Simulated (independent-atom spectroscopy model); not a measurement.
**X-ray reflectivity of SiC / Sc / Si**

Calculated: specular X-ray reflectivity by Parratt recursion with Névot-Croce roughness and Henke factors; no beam divergence or background; θ is the grazing angle of incidence, not 2θ. Photon energy 6930.3 eV; layers from the top.

```
layer  density (g/cm³)  thickness (nm)  roughness of its top (nm)
  SiC             3.07            2.07                       0.69
   Sc             2.68            8.45                       0.18
   Si             2.33       substrate                       0.53
```

(θ (°), log₁₀ R): (0.100, -0.02), (0.150, -0.03), (0.200, -0.06), (0.250, -0.15), (0.300, -0.83), (0.350, -1.19), (0.400, -1.48), (0.450, -1.76), (0.500, -2.02), (0.550, -2.25), (0.600, -2.44), (0.650, -2.57), (0.700, -2.66), (0.750, -2.76), (0.800, -2.86), (0.850, -2.97), (0.900, -3.11), (0.950, -3.26), (1.000, -3.40), (1.050, -3.53), (1.100, -3.64), (1.150, -3.72), (1.200, -3.79), (1.250, -3.86), (1.300, -3.95), (1.350, -4.06), (1.400, -4.19), (1.450, -4.34), (1.500, -4.50), (1.550, -4.64), (1.600, -4.77), (1.650, -4.87), (1.700, -4.95), (1.750, -5.04), (1.800, -5.15), (1.850, -5.29), (1.900, -5.46), (1.950, -5.68), (2.000, -5.94), (2.050, -6.23), (2.100, -6.55), (2.150, -6.83), (2.200, -7.07), (2.250, -7.30), (2.300, -7.56), (2.350, -7.72), (2.400, -7.52), (2.450, -7.23), (2.500, -7.00), (2.550, -6.86), (2.600, -6.78), (2.650, -6.75), (2.700, -6.76), (2.750, -6.78), (2.800, -6.81), (2.850, -6.83), (2.900, -6.83), (2.950, -6.81), (3.000, -6.79), (3.050, -6.78)

The reflectivity stays below one half from 0.3° on. Away from its ends the grid shows 2 minima deeper than 0.02 in log₁₀ R, and log₁₀ R is -6.8 at 3.05°.
